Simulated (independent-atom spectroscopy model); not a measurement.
# Angle-resolved photoemission from 0.82 nm CdTe on Si

Model calculation of the angle-resolved photoelectron peak ratio of a uniform film on a substrate, with effective attenuation lengths from TPP-2M inelastic mean free paths (nominal band gaps) corrected for elastic scattering by the single-scattering albedo, Dirac-Hartree-Slater cross sections, magic-angle geometry in the dipole approximation. Angles are from the surface normal. Film CdTe (5.77 g/cm³) on Si (2.33 g/cm³), photon energy 1486.7 eV, peaks Te 3d5/2 (film) and Si 2s (substrate).

Attenuation lengths: 1.54 nm for the film peak in the film, 2.10 nm for the substrate peak in the film and 2.75 nm in the substrate.

The ratio is R = R∞·[1 − exp(−d/(L_f cos θ))]/exp(−d/(L_s cos θ)), with L_f and L_s the first two lengths and R∞ = 3.003 the ratio of the bulk signals, which holds the third.

```
emission angle (°)  film/substrate ratio
                 0                  1.83
                10                  1.87
                20                  1.97
                30                  2.17
                40                  2.51
                45                  2.76
                50                  3.11
                55                  3.59
```
